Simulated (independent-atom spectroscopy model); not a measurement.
## X-ray reflectivity of Ti / SrTiO₃

Model calculation of the specular X-ray reflectivity by Parratt recursion with Névot-Croce roughness and Henke factors; no beam divergence or background; θ is the grazing angle of incidence, not 2θ. Photon energy 10000 eV; layers from the top.

| layer | density (g/cm³) | thickness (nm) | roughness of its top (nm) |
| --- | --- | --- | --- |
| Ti | 4.33 | 5.17 | 0.92 |
| SrTiO₃ | 5.12 | substrate | 0.5 |

(θ (°), log₁₀ R): (0.100, -0.02), (0.150, -0.04), (0.200, -0.06), (0.250, -0.23), (0.300, -1.36), (0.350, -1.94), (0.400, -2.32), (0.450, -2.57), (0.500, -2.74), (0.550, -2.88), (0.600, -3.03), (0.650, -3.20), (0.700, -3.38), (0.750, -3.59), (0.800, -3.84), (0.850, -4.12), (0.900, -4.44), (0.950, -4.81), (1.000, -5.20), (1.050, -5.51), (1.100, -5.59), (1.150, -5.55), (1.200, -5.53), (1.250, -5.56), (1.300, -5.64), (1.350, -5.76), (1.400, -5.93), (1.450, -6.15), (1.500, -6.42), (1.550, -6.74), (1.600, -7.11), (1.650, -7.49), (1.700, -7.70), (1.750, -7.67), (1.800, -7.60), (1.850, -7.58), (1.900, -7.60), (1.950, -7.66), (2.000, -7.76), (2.050, -7.88)

The reflectivity stays below one half from 0.3° on. Away from its ends the grid shows 2 minima deeper than 0.02 in log₁₀ R, and log₁₀ R is -7.9 at 2.05°.
